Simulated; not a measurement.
CrB₂ (MoSi2 or CaC2 type), relaxed with PBEsol (plane waves, PAW): a = b = 2.8277 Å, c = 5.9168 Å, α = β = γ = 90.00°.

```
Property        Result
--------------  ------
ΔH_f (eV/atom)    0.28
```

Problem. The same phase is relaxed and computed with PBE in the same code. What are the cell and these values now?

Solution. a = b = 2.862 Å, c = 5.932 Å, α = β = γ = 90.00°.

- ΔH_f (eV/atom) = 0.33

Constructed cells (a structure type filled with these elements, in neither database checked): CrB2, MoSi2 or CaC2 type. Began spin-polarised and lost the moments: CrB2, MoSi2 or CaC2 type with PBEsol; CrB2, MoSi2 or CaC2 type with PBE. All cells were relaxed under the symmetry of their starts (and spin orders); stability against distortions was not tested throughout.

Potentials: the earlier of the program's two PAW sets. The files were generated under PBE; for other functionals the program regenerates the frozen cores, and for LDA and PBEsol the local potential too.

The program is a plane-wave DFT code.

Formation energies count from the lowest solids of the elements computed at the same level, not from gases.
